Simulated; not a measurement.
**Computed properties of Eu**

Eu:
```yaml
crystal:
  lattice:
    - [-2.05239, 2.05239, 2.05239]
    - [2.05239, -2.05239, 2.05239]
    - [2.05239, 2.05239, -2.05239]
  atoms:
    - { symbol: Eu, position: [0.00000, 0.00000, 0.00000], spin: 7.2 }
```

Space group Im-3m (No. 229), bcc (W type); conventional cell a = b = c = 4.105 Å, α = β = γ = 90.00°.

Method: plane-wave PAW LDA. The cell and atoms are relaxed at this level. Other levels are named where they apply.

Cell and energy:

```json
{
 "volume_per_atom": "34.58 Å³",
 "density": "7.30 g/cm³"
}
```

Electronic structure:

```json
{
  "electronic_character": "metallic (no gap)",
  "Density of states at the Fermi level": "0.96 states/eV per atom (mean over ±0.08 eV)"
}
```

Magnetism:

```json
{
 "magnetic_order": "ferromagnetic",
 "net_moment": "7.16 μB per atom"
}
```

Its a lies far below tabulated measurements. The moment near 7 μB is that of the usual divalent (4f⁷) europium, so a change of valence doesn't explain this.

The LDA relaxation kept the symmetry of its start. The final state is ferromagnetic, chosen from 3 collinear starts compared on coarse meshes (ties went to the first, and starts can fall back to one state), not a proven ground state. Textbook magnetic order: helical. The volume lies over 15 % below that of the usual cell of this phase: another minimum, or an error of the functional. Caveat: open 4f shells can settle in a state that is not the lowest. No Hubbard U is applied. Scalar-relativistic: spin–orbit coupling is off unless named, which matters more the heavier the elements.

Potentials: the later of the program's two PAW sets.
